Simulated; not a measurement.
Q: HfGe2 in space group Cmcm (No. 63; Hf on 4c, Ge on 4c, Ge on 4c) is relaxed with the unnamed program at the PBEsol level (PAW). What lattice parameters of the conventional cell result?

A: a = 3.781 Å, b = 14.740 Å, c = 3.747 Å.

Q: Give the free coordinates with the occupied sites.

A: In one choice of origin and axes:

| atom | site | symmetry | x | y | z |
|---|---|---|---|---|---|
| Hf | 4c | m2m | 0.0000 | 0.1046 | 0.7500 |
| Ge | 4c | m2m | 0.0000 | 0.5611 | 0.2500 |
| Ge | 4c | m2m | 0.0000 | 0.2503 | 0.2500 |

Q: Is it a metal or does it have a gap at this level?

A: No gap at this level.

The first step of the workflow began from a Materials Project structure, measured or hypothetical; the Crystallography Open Database files this formula in space group No. 63, but the cells were not matched. Its standing as an ambient phase is unchecked. Symmetry was held in the PBEsol relaxation; its stability against distortions is not shown here. No spin polarisation was allowed. Scalar-relativistic: spin–orbit coupling is off unless named, which matters more the heavier the elements.

Potentials: the later of the program's two PAW sets.
